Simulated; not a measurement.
## How far is this Rb2HBr3 from the hull?

Method: DFT PBE, scalar-relativistic, plane waves, PAW. All cells share a 420 eV cutoff and Γ-centred k meshes spaced at most about 0.3 Å⁻¹ (about 0.25 or finer for metals, 2π included). No spin polarisation.

Energies over the elements count from the elements' standard structures at the same level (H₂ as a molecule), with no fitted energy shifts. The references include crystalline Br.

Temperature and zero-point effects are left out. No dispersion correction is applied, so the spacing and binding between layers, chains or molecules are poorly described (HBr Cmc2_1). A magnetic state wasn't ruled out in cells without spin, among them Rb2HBr3 P6/mmm. The reference form of Br is held partly by dispersion forces, which this level lacks. With hydrogen, zero-point motion can shift formation energies by some tens of meV/atom.

The competitors are the elements and 4 reference phases of this chemical system (from databases or known types: HBr, RbBr, RbBr3, RbH), relaxed at the same level; other known phases may be missing.

The candidate was reached from: HoB2Ru3 type (P6/mmm).

```xyz
6
Lattice="8.3438 0.0000 0.0000 -4.1719 7.2260 0.0000 0.0000 0.0000 4.9607" Properties=species:S:1:pos:R:3 pbc="T T T"
Rb    0.0000    4.8173    0.0000
Rb    4.1719    2.4087    0.0000
H     0.0000    0.0000    0.0000
Br    4.1719    0.0000    2.4803
Br    2.0860    3.6130    2.4803
Br   -2.0860    3.6130    2.4803
```

The lowest competing mixture at this composition:

```tsv
phase	space group	source	share of atoms	ΔE_f (eV/atom)
HBr	Cmc2_1 (No. 36)	Materials Project	0.3333	-0.256
RbBr	Fm-3m (No. 225)	textbook type	0.6667	-1.770
```

Problem. What are the hull's energy here, the candidate's formation energy and its margin?

Solution. The hull lies at -1.265 eV/atom, the weighted sum of the last column. The candidate has -0.445 eV/atom, which is 0.82 eV/atom above it. The candidate matches no cell in the subsets of the Crystallography Open Database and the Materials Project at hand. The margin is far too high for a likely synthesis.
